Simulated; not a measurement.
Molecular dynamics on a 2×2×1 supercell (16 atoms) of CuLaS2 (ordering on rocksalt), relaxed with r2SCAN. Forces come from PBE in a PAW code: a Nosé-Hoover thermostat at fixed volume, 2200 K, steps of 3 fs. Computed, non-magnetic; the trajectory is short and the cell small, so nothing here is a converged average. The structure comes from a prototype and may be hypothetical.

```yaml
crystal:
  lattice:
    - [8.1040271697, 0.0, 0.0]
    - [0.0, 8.1040271697, 0.0]
    - [0.0, 0.0, 5.5122015215]
  atoms:
    - { symbol: Cu, position: [0.0, 0.0, 0.0] }
    - { symbol: S, position: [0.0, 0.0, 0.5] }
    - { symbol: La, position: [0.25, 0.25, 0.5] }
    - { symbol: S, position: [0.25, 0.25, 0.0] }
    - { symbol: Cu, position: [0.0, 0.5, 0.0] }
    - { symbol: S, position: [0.0, 0.5, 0.5] }
    - { symbol: La, position: [0.25, 0.75, 0.5] }
    - { symbol: S, position: [0.25, 0.75, 0.0] }
    - { symbol: Cu, position: [0.5, 0.0, 0.0] }
    - { symbol: S, position: [0.5, 0.0, 0.5] }
    - { symbol: La, position: [0.75, 0.25, 0.5] }
    - { symbol: S, position: [0.75, 0.25, 0.0] }
    - { symbol: Cu, position: [0.5, 0.5, 0.0] }
    - { symbol: S, position: [0.5, 0.5, 0.5] }
    - { symbol: La, position: [0.75, 0.75, 0.5] }
    - { symbol: S, position: [0.75, 0.75, 0.0] }
kpoints:
  mp_grid: { grid: [2, 2, 2] }
hamiltonian:
  xc: pbe
scf:
  occupations: { method: fermi_dirac, width: 0.19 }
md:
  ensemble: nvt_nose_hoover
  temperature: 2200
  timestep: 3.0
  n_steps: 30
  initial_velocities: maxwell_boltzmann
  seed: 1507
```

Command: `dft run input.yaml --threads 4 --pin off --max-ram 3686MiB --backend cpu --events-out ev --progress --plain --runs-dir out`. Wall time 2.2 min on 4 threads of Arm Neoverse V2, on a shared host; peak host memory 1.4 GiB.

```tsv
step	t (fs)	T (K)	free energy F from step 0 (meV/atom)	kinetic energy (meV/atom)	largest force (eV/Å)
0	0	2200	0.0	266.6	0.00
1	3	2194	0.7	265.9	0.35
2	6	2178	2.7	263.9	0.69
3	9	2153	5.8	260.9	1.02
4	12	2124	9.3	257.4	1.32
5	15	2096	12.8	253.9	1.59
6	18	2071	15.9	251.0	1.81
7	21	2053	18.1	248.8	1.97
8	24	2043	19.4	247.6	2.06
9	27	2038	20.1	247.0	2.09
10	30	2034	20.7	246.5	2.05
11	33	2027	21.7	245.6	2.03
12	36	2013	23.6	244.0	2.68
13	39	1995	26.1	241.8	3.38
14	42	1981	28.3	240.0	3.99
15	45	1979	28.9	239.9	4.36
16	48	1998	26.9	242.2	4.37
17	51	2036	22.7	246.8	4.02
18	54	2082	17.6	252.3	3.38
19	57	2121	13.4	257.0	2.59
20	60	2143	11.4	259.7	2.33
21	63	2147	11.6	260.1	2.49
22	66	2139	13.3	259.2	2.82
23	69	2130	15.1	258.1	3.00
24	72	2127	16.2	257.7	2.99
25	75	2129	16.6	258.0	2.81
26	78	2131	17.1	258.2	2.52
27	81	2123	18.8	257.3	2.20
28	84	2097	22.8	254.1	2.16
29	87	2048	29.6	248.2	2.22
30	90	1978	39.1	239.7	2.43
```

The temperature goes from 2200 K to 1978 K in 90 fs. 

Positions (Å) and forces (eV/Å) at step 30:
```
Cu  -0.018  -0.254   0.501     0.385  -0.011  -0.245
S   -0.192  -0.184   3.392     1.156   1.604  -0.401
La   1.767   2.055   2.646     0.494  -0.089   1.884
S    1.939   1.554   0.110    -1.311  -1.274  -1.380
Cu   1.517   3.679   0.141    -0.537   1.070   0.067
S   -0.062   4.050   2.011    -0.017  -0.658   0.707
La   2.358   6.157   2.719    -1.637  -0.194  -0.120
S    1.325   5.939  -0.047     0.598  -0.061  -0.324
Cu   3.888   0.417   0.654    -0.144   0.423  -0.815
S    3.969   0.175   2.810     0.066  -0.244   1.451
La   6.036   1.874   2.503    -0.217   1.033   0.494
S    4.868   2.414   0.139     2.107  -1.080  -0.547
Cu   3.906   4.201  -0.311    -0.258   1.585  -0.610
S    3.937   4.026   2.814     0.557  -0.069   0.354
La   6.289   6.057   2.624    -1.794  -0.934  -0.011
S    5.119   6.740   0.147     0.551  -1.102  -0.505
```
